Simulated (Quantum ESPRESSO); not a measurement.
# Quadrupole interaction in CsCaCl₃

```yaml
crystal:
  lattice:
    - [-3.81320, 3.81320, 5.45101]
    - [3.81320, -3.81320, 5.45101]
    - [3.81320, 3.81320, -5.45101]
  atoms:
    - { symbol: Cs, position: [0.75000, 0.25000, 0.50000] }
    - { symbol: Cs, position: [0.25000, 0.75000, 0.50000] }
    - { symbol: Ca, position: [0.00000, 0.00000, 0.00000] }
    - { symbol: Ca, position: [0.50000, 0.50000, 0.00000] }
    - { symbol: Cl, position: [0.72405, 0.22405, 0.94810] }
    - { symbol: Cl, position: [0.27595, 0.77595, 0.05190] }
    - { symbol: Cl, position: [0.22405, 0.27595, 0.50000] }
    - { symbol: Cl, position: [0.77595, 0.72405, 0.50000] }
    - { symbol: Cl, position: [0.25000, 0.25000, 0.00000] }
    - { symbol: Cl, position: [0.75000, 0.75000, 0.00000] }
```
The cell comes from the Materials Project (a computed structure). It is CsCaCl3 in I4/mcm; whether this form has been observed was not checked. Stability against distortions was not tested.

Principal values are ordered |Vxx| ≤ |Vyy| ≤ |Vzz|, η = (Vxx − Vyy)/Vzz, and C_Q = eQVzz/h is given by its size. Cores are frozen. Against all-electron runs on small test molecules, this scheme's |Vzz| missed by −3 to −9 % on Cl. Cs, Ca had no test against all-electron runs. Spin–orbit coupling is left out, a limit on Cs.

Quadrupole moments taken as inputs (sizes, barn, from the tables of PySCF and pymatgen): ¹³³Cs 0.00343, ⁴³Ca 0.0408, ³⁵Cl 0.0817.

**Question.** What do the calculations give at each independent site (field gradients by the PAW reconstruction of the field gradient on a scalar-relativistic PBE ground state (a modified build of Quantum ESPRESSO, JTH datasets), 25 Ha, k-mesh 4×4×4 through Γ)?

**Answer.** 
```json
[
 {"site": "Cs (atoms 1, 2)", "site symmetry": "-42m", "Vzz (10²¹ V/m²)": "-1.05", "η_Q": "0.00", "∣C_Q∣ (MHz)": "0.087 (¹³³Cs)"},
 {"site": "Ca (atoms 3, 4)", "site symmetry": "4/m", "Vzz (10²¹ V/m²)": "0.22", "η_Q": "0.00", "∣C_Q∣ (MHz)": "0.21 (⁴³Ca)"},
 {"site": "Cl1 (atoms 5, 6, 7, 8)", "site symmetry": "m2m", "Vzz (10²¹ V/m²)": "4.00", "η_Q": "0.05", "∣C_Q∣ (MHz)": "7.91 (³⁵Cl)"},
 {"site": "Cl2 (atoms 9, 10)", "site symmetry": "422", "Vzz (10²¹ V/m²)": "4.07", "η_Q": "0.00", "∣C_Q∣ (MHz)": "8.05 (³⁵Cl)"}
]
```
